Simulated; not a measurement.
Input:

Input:
```yaml
crystal:
  lattice:
    - [1.9983242896, -4.9552657681, 0.0]
    - [1.9983242896, 4.9552657681, 0.0]
    - [0.0, 0.0, 3.6659056537]
  atoms:
    - { symbol: Sc, position: [0.1391469518, 0.8608530482, 0.75] }
    - { symbol: Sc, position: [0.8608530482, 0.1391469518, 0.25] }
    - { symbol: Si, position: [0.4186008682, 0.5813991318, 0.75] }
    - { symbol: Si, position: [0.5813991318, 0.4186008682, 0.25] }
kpoints:
  mp_grid: { grid: [11, 11, 11] }
hamiltonian:
  xc: pbe
  pseudopotentials: { kind: paw }
scf:
  occupations: { method: fermi_dirac, width: 0.1 }
phonons:
  method: dfpt
  response_accuracy: low
  eigenvectors: true
  rigid_motions: translations
```

Output (shortened):

```
Pseudopotential: Sc, paw, valence charge 11
Pseudopotential: Si, paw, valence charge 4
Functional definition: PBE
Crystal: 4 atoms, lattice volume = 72.601 Å³
Basis set: ecut = 420 eV, 1411 PW (Γ), exchange–correlation on 72×72×60 points (8 copies of the dense FFT grid, shifted against one another)
Bands: 19, of which v1, the nominal top of the filled ones, is band 15 counted from 1 (14 counted from 0)
Symmetry: 8 space group operations
k-points: 216 of 1331 (irreducible under 4 space group operations, time reversal used)
SCF iter   1: F=—  HF=-5546.630233 eV  |F-HF|=—  |Δ(HF+E_count)|=         —  Δρ=2.15e-3  dr2=2.20e-3  ethr=1.77e-3  ⟨swp⟩=5.2  Hψ=20461  notcnv=0
preconditioner: auto → Kerker (q_TF=auto, 2.355 Å⁻¹)
SCF iter   2: F=—  HF=-5546.629930 eV  |F-HF|=—  |Δ(HF+E_count)|=   3.02e-4  Δρ=1.25e-3  dr2=8.81e-4  ethr=7.32e-6  ⟨swp⟩=1.5  Hψ=6175  notcnv=0
SCF iter   3: F=—  HF=-5546.630058 eV  |F-HF|=—  |Δ(HF+E_count)|=   1.27e-4  Δρ=1.92e-4  dr2=3.43e-5  ethr=2.94e-6  ⟨swp⟩=2.6  Hψ=5962  notcnv=0
SCF iter   4: F=—  HF=-5546.630057 eV  |F-HF|=—  |Δ(HF+E_count)|=   9.59e-7  Δρ=6.16e-5  dr2=3.09e-6  ethr=1.14e-7  ⟨swp⟩=2.6  Hψ=5928  notcnv=0
SCF iter   5: F=—  HF=-5546.630057 eV  |F-HF|=—  |Δ(HF+E_count)|=   3.60e-7  Δρ=1.09e-5  dr2=7.68e-8  ethr=1.03e-8  ⟨swp⟩=2.0  Hψ=5567  notcnv=0
SCF iter   6: F=—  HF=-5546.630057 eV  |F-HF|=—  |Δ(HF+E_count)|=   3.64e-9  Δρ=3.37e-6  dr2=7.68e-9  ethr=2.56e-10  ⟨swp⟩=2.0  Hψ=6981  notcnv=0
SCF iter   7: F=—  HF=-5546.630057 eV  |F-HF|=—  |Δ(HF+E_count)|=   1.07e-9  Δρ=8.96e-7  dr2=4.78e-10  ethr=2.56e-11  ⟨swp⟩=2.7  Hψ=7624  notcnv=0
SCF iter   8: F=—  HF=-5546.630057 eV  |F-HF|=—  |Δ(HF+E_count)|=  1.82e-12  Δρ=1.89e-7  dr2=2.34e-11  ethr=1.59e-12  ⟨swp⟩=2.0  Hψ=6941  notcnv=0
SCF iter   9: F=-5546.630057 eV  HF=-5546.630057 eV  |F-HF|=9.09e-13  |Δ(HF+E_count)|=  1.09e-11  Δρ=2.60e-8  dr2=3.78e-13  ethr=1.00e-12  ⟨swp⟩=5.1  Hψ=16729  notcnv=0
SCF 1 converged in 9 iterations: F = -5546.630057 eV  dr2 = 3.78e-13
DFPT response loops at Γ: preconditioner auto → Kerker (q_TF=auto, 2.355 Å⁻¹) (partly filled bands, converged f_vac=0.000) …
SCF converged after 9 iterations
Free energy (F): -5546.630057 eV
Harris-Foulkes:  -5546.630057 eV  (|F-HF|=9.09e-13)
Internal energy: -5546.561119 eV  (E = F + TS)
E sigma→0 (E₀):  -5546.595588 eV
Entropy (-TS):   -0.068938 eV (-17.234 meV/atom)
Fermi energy:    10.400574 eV
--- Per-component energies (eV) ---
  E_band       = -273.512806
  E_kinetic    = 607.747413
  E_local      = -1727.003844  (includes V_loc(G=0)·N_el)
  E_nonlocal   = 216.396496
  E_hartree    = 611.458129
  E_xc         = -322.552495
  E_vxc        = -356.562817  (∫ρ·V_xc dr)
  E_paw        = -2936.432625  (= ΣΔE_a)
  E_vpaw       = -237.006350  (= ΣTr[D̂ρ^β])
  E_aug_tail   = 0.000034  (compensation charges beyond the density's cutoff)
  E_ewald      = -1996.174227
  E_smearing   = -0.068938  (= −TS)
  E_closure    =  0.000000  (closes the sum)
  Σ components = -5546.630057   (vs F -5546.630057, Δ=0.00e0)
  [band-id]    e_kinetic+e_local+e_nonlocal+2·e_hartree+e_vxc+e_vpaw+e_augmentation_tail = -273.512810   (vs E_band -273.512806, Δ=-3.57e-6)
--- Band table (eV; the first three rows and the last of 216) ---
  k-point 0: bands = ["-38.8130", "-38.7773", "-17.5646", "-17.4858", "-17.4514", "-17.4457", "-17.3570", "-17.3523", "-0.5210", "4.4724", "7.1728", "8.1886", "8.8795", "9.2776", "10.4643", "11.0695", "11.8036", "12.2997", "12.3269"]
  k-point 1: bands = ["-38.8119", "-38.7776", "-17.5599", "-17.4844", "-17.4514", "-17.4500", "-17.3607", "-17.3605", "-0.4296", "4.5039", "7.2388", "7.9718", "8.1935", "10.0023", "10.4165", "10.7228", "11.7183", "12.3172", "12.5874"]
  k-point 2: bands = ["-38.8087", "-38.7787", "-17.5463", "-17.4805", "-17.4612", "-17.4515", "-17.3829", "-17.3713", "-0.1581", "4.5197", "6.9628", "7.4265", "8.2116", "10.1266", "10.1991", "10.5177", "11.6441", "12.3851", "12.7121"]
  k-point 215: bands = ["-38.7907", "-38.7900", "-17.5643", "-17.5589", "-17.4662", "-17.4541", "-17.3718", "-17.3667", "1.9787", "2.8127", "5.7541", "6.5211", "8.8536", "9.1145", "10.1495", "10.4951", "11.6484", "12.0449", "12.5102"]
--- Phonons (Γ-DFPT): 6 representative perturbations + reference, on 216 of 1331 k-points (Σ response iterations 18) ---
  ASR residual: 5.591e-4 → 0.000e0 eV/Å²; symmetrization residual: 1.017e-4 eV/Å²
  ASR residual per site (eV/Å²): 5.59e-4 5.59e-4 1.20e-4 1.20e-4
  Γ frequencies (cm⁻¹): 0.00 0.00 0.00 183.26 208.60 217.90 278.52 298.27 318.06 339.16 376.34 384.40
  non-analytic LO–TO correction: not included (Born effective charges unavailable; polar crystals: no LO–TO splitting at Γ)
```

Cost: around 4 core-minutes (rough) on shared cores.

Space group Cmcm. The workflow started from a Materials Project entry (that database holds measured and hypothetical structures alike); the Crystallography Open Database copy checked does not list it. Its standing as an ambient phase is unchecked. Symmetry was held in the PBE relaxation; of distortions, only those at the zone centre were tested. The run is not spin-polarised. As this level gives no gap, phonon frequencies hold no LO–TO term and depend on the k-mesh and smearing (Fermi–Dirac, 0.1 eV here).

Potentials: the later of the program's two PAW sets.

The program is a plane-wave DFT code.
